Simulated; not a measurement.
Problem. Each is relaxed and computed with an electronic-structure code at the r²SCAN level (PAW). Which alone has a direct gap?
A) HfSiO4, I4_1/amd (O on 16h, Si on 4b, Hf on 4a)
B) CdWO4, P2/c (Cd on 2f, W on 2e, O on 4g, O on 4g)
C) ZnCdO2, P3m1 (Zn on 1a, Cd on 1c, O on 1c, O on 1a)
D) Mg2ZnO3, P-3m1 (Mg on 2d, Zn on 1a, O on 2d, O on 1b)

Solution. C, ZnCdO2, P3m1 (Zn on 1a, Cd on 1c, O on 1c, O on 1a). ZnCdO2: gap 0.43 eV (direct); Mg2ZnO3: gap 3.90 eV (indirect); CdWO4: gap 3.40 eV (indirect); HfSiO4: gap 6.00 eV (indirect). Standing as an ambient phase not checked: ZnCdO2, P3m1 (Zn on 1a, Cd on 1c, O on 1c, O on 1a); Mg2ZnO3, P-3m1 (Mg on 2d, Zn on 1a, O on 2d, O on 1b); CdWO4, P2/c (Cd on 2f, W on 2e, O on 4g, O on 4g). Perhaps ordered models of mixed-site phases: Mg2ZnO3, P-3m1 (Mg on 2d, Zn on 1a, O on 2d, O on 1b). All cells were relaxed under the symmetry of their starts (and spin orders); stability against distortions was not tested throughout. Rows with no word on spin ran without spin polarisation. Spin–orbit coupling is left out wherever it is not named.

Potentials: the later of the program's two PAW sets.
